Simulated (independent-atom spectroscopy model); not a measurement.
## X-ray reflectivity of InP / NiO / GaN

Calculated: specular X-ray reflectivity by Parratt recursion with Névot-Croce roughness and Henke factors; no beam divergence or background; θ is the grazing angle of incidence, not 2θ. Photon energy 6930.3 eV; layers from the top.

| layer | density (g/cm³) | thickness (nm) | roughness of its top (nm) |
| --- | --- | --- | --- |
| InP | 4.16 | 44.7 | 0.88 |
| NiO | 6.01 | 17.8 | 0.84 |
| GaN | 6.15 | substrate | 0.63 |

(θ (°), log₁₀ R): (0.070, -0.02), (0.090, -0.03), (0.110, -0.03), (0.130, -0.04), (0.150, -0.05), (0.170, -0.06), (0.190, -0.07), (0.210, -0.08), (0.230, -0.10), (0.250, -0.12), (0.270, -0.14), (0.290, -0.19), (0.310, -0.28), (0.330, -0.52), (0.350, -0.62), (0.370, -1.35), (0.390, -0.79), (0.410, -1.13), (0.430, -1.99), (0.450, -1.43), (0.470, -1.40), (0.490, -1.74), (0.510, -2.30), (0.530, -2.03), (0.550, -1.80), (0.570, -1.93), (0.590, -2.42), (0.610, -2.72), (0.630, -2.31), (0.650, -2.20), (0.670, -2.37), (0.690, -2.81), (0.710, -3.08), (0.730, -2.72), (0.750, -2.55), (0.770, -2.65), (0.790, -3.06), (0.810, -3.54), (0.830, -3.09), (0.850, -2.87), (0.870, -2.94), (0.890, -3.28), (0.910, -3.78), (0.930, -3.56), (0.950, -3.26), (0.970, -3.21), (0.990, -3.39), (1.010, -3.87), (1.030, -4.13), (1.050, -3.65)

The reflectivity stays below one half from 0.33° on. Away from its ends the grid shows 8 minima deeper than 0.02 in log₁₀ R, and log₁₀ R is -3.6 at 1.05°.
